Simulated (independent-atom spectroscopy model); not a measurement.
Simulated: specular X-ray reflectivity by Parratt recursion with Névot-Croce roughness and Henke factors; no beam divergence or background; θ is the grazing angle of incidence, not 2θ. Photon energy 8047.8 eV (λ = 1.5406 Å).

Question: A film of Si lies on MgO (density 3.58 g/cm³, roughness 0.63 nm). What thickness, density and surface roughness give this curve?

```tsv
θ (°)	log₁₀ R
0.1	-0.01
0.15	-0.02
0.2	-0.04
0.25	-0.24
0.3	-0.79
0.35	-1.72
0.4	-2.95
0.45	-2.06
0.5	-2.22
0.55	-3.06
0.6	-3.55
0.65	-2.87
0.7	-2.97
0.75	-3.65
0.8	-4.41
0.85	-3.54
0.9	-3.53
0.95	-4.04
1	-5.36
1.05	-4.18
1.1	-4.03
1.15	-4.39
1.2	-5.75
1.25	-4.84
1.3	-4.53
1.35	-4.75
1.4	-5.70
1.45	-5.60
1.5	-5.05
1.55	-5.13
1.6	-5.79
1.65	-6.57
1.7	-5.61
1.75	-5.55
1.8	-6.00
1.85	-7.81
1.9	-6.25
1.95	-6.02
2	-6.30
2.05	-7.50
2.1	-7.00
2.15	-6.54
2.2	-6.68
2.25	-7.45
2.3	-7.98
2.35	-7.13
2.4	-7.12
2.45	-7.63
```

Answer: The curve was made with thickness 20.4 nm, density 2.11 g/cm³ and roughness 0.67 nm. In a fit the fringe spacing fixes the thickness, the fringe contrast the density (the film is lighter than the substrate, whose critical angle can dominate), and the decay at high angle the roughness. Three successive clear minima on this grid, from 1.85° to 2.3°, give λ/(2Δsin θ) ≈ 20 nm without a refraction correction.
